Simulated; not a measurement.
In PBEsol in a plane-wave PAW code, C in the cubic phase (Fd-3m; C on 32e) relaxes to a = 7.490 Å.

The Kohn–Sham gap is 2.25 eV (direct). The valence maximum lies at Γ and the conduction minimum at Γ. The screened hybrid HSE06 puts the gap at 3.20 eV.

The bulk modulus is 163 GPa. The relaxed-ion elastic constants in GPa are C11 = 198, C12 = 146, C44 = 69.5. The elastic constants imply a Debye temperature near 790 K. Perturbation theory gives ε∞ = 4.34.

The start of the workflow was typed in or built on a structure type. Its sites differ from those of the usual phase in this space group: another stacking or structure type. The PBEsol relaxation kept the symmetry of its start; whether a distortion lowers the energy is not shown.

Potentials: the earlier of the program's two PAW sets. The files were generated under PBE; for other functionals the program regenerates the frozen cores, and for LDA and PBEsol the local potential too.
